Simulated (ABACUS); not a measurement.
A self-consistent single point of SiC (P6_3mc, 4 atoms in the cell; from Materials Project mp-7140, lattice scaled a little) with ABACUS.

All values come from this method and carry its errors: PBE, numerical atomic orbitals TZP (confined pseudo-atomic orbitals with Gaussian additions; energy shift 0.01 Ry), PseudoDojo 0.5 standard norm-conserving PBE (tails mended) pseudopotentials (ABACUS).

```yaml
crystal:
  lattice:
    - [3.04708, 0.00000, 0.00000]
    - [-1.52354, 2.63885, 0.00000]
    - [0.00000, 0.00000, 5.00186]
  atoms:
    - { symbol: Si, position: [0.33333, 0.66667, 0.49960] }
    - { symbol: Si, position: [0.66667, 0.33333, 0.99960] }
    - { symbol: C, position: [0.33333, 0.66667, 0.87540] }
    - { symbol: C, position: [0.66667, 0.33333, 0.37540] }
```

Reference input (self-consistent single point, DFT, PBE, plane waves, PseudoDojo 0.5 standard norm-conserving PBE (tails mended) pseudopotentials): KPT = Gamma 8 8 5 0.5 0.5 0.5; basis_type = pw; ecutwfc = 82 Ry; smearing_method = gaussian; smearing_sigma = 0.00367493 Ry; potentials = PseudoDojo 0.5 standard norm-conserving PBE (tails mended); symmetry = 1; ks_solver = dav_subspace; scf_nmax = 100; scf_thr = 1.0e-09 Ry; mixing_type = broyden. This run's input differs from it in these lines:

```diff
@@ -3,5 +3,6 @@
 calculation          scf
-basis_type           pw
+basis_type           lcao
 pseudo_dir           ./
-ecutwfc              82.0
+orbital_dir          ./
+ecutwfc              100.0
 symmetry             1
@@ -9,5 +10,5 @@
 smearing_sigma       0.00367493
-ks_solver            dav_subspace
+ks_solver            scalapack_gvx
 scf_nmax             100
-scf_thr              1.0e-09
+scf_thr              1.0e-07
 mixing_type          broyden
@@ -15,2 +16,3 @@
 cal_stress           1
+out_mul              1
 device               cpu
@@ -20,2 +22,6 @@
 C 12.011 C.upf
+
+NUMERICAL_ORBITAL
+Si_pbe_6.9au_3s3p1d.orb
+C_pbe_5.5au_3s3p1d.orb
```

Output, abridged:

```
 SELF-CONSISTENT
 -------------------------------------------

                  longest orb rcut (Bohr) = 6.9
   longest nonlocal projector rcut (Bohr) = 1.94
                     search radius (Bohr) = 17.7

                          real space grid = [ 40, 40, 64 ]
                                 init_chg = atomic

 LCAO ALGORITHM --------------- ION=   1  ELEC=   1--------------------------------

 Density error is 0.280643761861
 E_KohnSham     -40.7355549307       -554.2356582499
 E_Fermi        0.6866571433         9.3424497215

 LCAO ALGORITHM --------------- ION=   1  ELEC=   2--------------------------------

   [... lines left out ...]

   [... 5 blocks of this kind left out ...]

 LCAO ALGORITHM --------------- ION=   1  ELEC=   8--------------------------------

 Density error is 2.44927905478e-07
 E_KohnSham     -41.0377941141       -558.3478333032
 E_Fermi        0.7632904302         10.3850990795

 LCAO ALGORITHM --------------- ION=   1  ELEC=   9--------------------------------

 Density error is 3.42501351706e-08
 E_KohnSham     -41.0377941141       -558.3478333032
 E_KS(sigma->0) -41.0377941141       -558.3478333032
 E_entropy(-TS) -0.0000000000        -0.0000000000
 E_Fermi        0.7632903906         10.3850985414
 charge density convergence is achieved
 final etot is -558.3478333 eV
 EFERMI = 10.385098541 eV

 STATE ENERGY(eV) AND OCCUPATIONS    NSPIN == 1
   [... 15 lines left out ...]

 TOTAL-FORCE (eV/Angstrom)
                       Si1        -0.0007151739         0.0004129059         0.0530683437
                       Si2         0.0007151739        -0.0004129059         0.0530683437
                        C1        -0.0009159997         0.0005288527        -0.0530683437
                        C2         0.0009159997        -0.0005288527        -0.0530683437

 TOTAL-STRESS (KBAR)
       124.8644214848         0.1902104114         0.0000000000
         0.1902104114       125.0840533156         0.0000000000
         0.0000000000         0.0000000000       122.3774334154
 TOTAL-PRESSURE: 124.108636 KBAR

 --------------------------------------------
 !FINAL_ETOT_IS -558.3478333031792999 eV
 --------------------------------------------
```

The run converged in 9 iterations. Against the reference run the free energy goes up by 128 meV/atom and the pressure goes from 10.08 to 12.41 GPa.

The atom-centred basis is finite, which shifts total energies and pressures against plane waves. This run is one point of a test of settings, so its values need not be converged; read them against the reference run alone. The structure comes from a collection of computed structures, made at another level of theory; the collection holds predicted forms beside known ones. Its lattice was then scaled.

Cost on one core: about 11 core-seconds (a rough figure).

The atomic orbitals were generated for these runs; they are not ABACUS's published sets and were checked against plane waves on a few crystals only.

“Tails mended”: in these copies of the files the far tail of each local potential was reset to the Coulomb form.
